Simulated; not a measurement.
AlAs in space group P6_222 (No. 180; Al on 3d, As on 3c) under volume change, DFT-HSE06 with PAW potentials, shape and atoms relaxed at each volume.

```json
[
 {"V (Å³/atom)": "18.653", "E − E(relaxed) (meV/atom)": "[?]", "P (GPa)": "[?]", "gap on the k-mesh (eV)": "[?]"},
 {"V (Å³/atom)": "19.268", "E − E(relaxed) (meV/atom)": "[?]", "P (GPa)": "[?]", "gap on the k-mesh (eV)": "[?]"},
 {"V (Å³/atom)": "19.882", "E − E(relaxed) (meV/atom)": "5.1", "P (GPa)": "2.72", "gap on the k-mesh (eV)": "1.26"},
 {"V (Å³/atom)": "20.497", "E − E(relaxed) (meV/atom)": "0.0", "P (GPa)": "0.00", "gap on the k-mesh (eV)": "1.29"},
 {"V (Å³/atom)": "21.112", "E − E(relaxed) (meV/atom)": "4.6", "P (GPa)": "-2.32", "gap on the k-mesh (eV)": "1.30"},
 {"V (Å³/atom)": "21.727", "E − E(relaxed) (meV/atom)": "17.4", "P (GPa)": "-4.31", "gap on the k-mesh (eV)": "1.17"},
 {"V (Å³/atom)": "22.342", "E − E(relaxed) (meV/atom)": "37.3", "P (GPa)": "-6.00", "gap on the k-mesh (eV)": "0.94"}
]
```

**Question.** What belongs in the gaps?

**Answer.** 
- 18.653, E − E(relaxed) (meV/atom): 51.1
- 18.653, P (GPa): 9.63
- 18.653, gap on the k-mesh (eV): 1.20
- 19.268, E − E(relaxed) (meV/atom): 21.5
- 19.268, P (GPa): 5.91
- 19.268, gap on the k-mesh (eV): 1.23

**Question.** What does a third-order Birch–Murnaghan fit give for V₀, B₀ and B′?

**Answer.** V₀ = 20.50 Å³/atom, B₀ = 83.6 GPa, B′ = 4.2.

A made-up cell: these elements were put on the sites of a structure type; neither database checked (COD, Materials Project) lists it. It is not the phase usual at ambient conditions (space group No. 216). Symmetry was held in the HSE06 relaxation; whether a distortion lowers the energy is not shown. Scalar-relativistic: spin–orbit coupling is off unless named, which matters more the heavier the elements.

Potentials: the later of the program's two PAW sets.
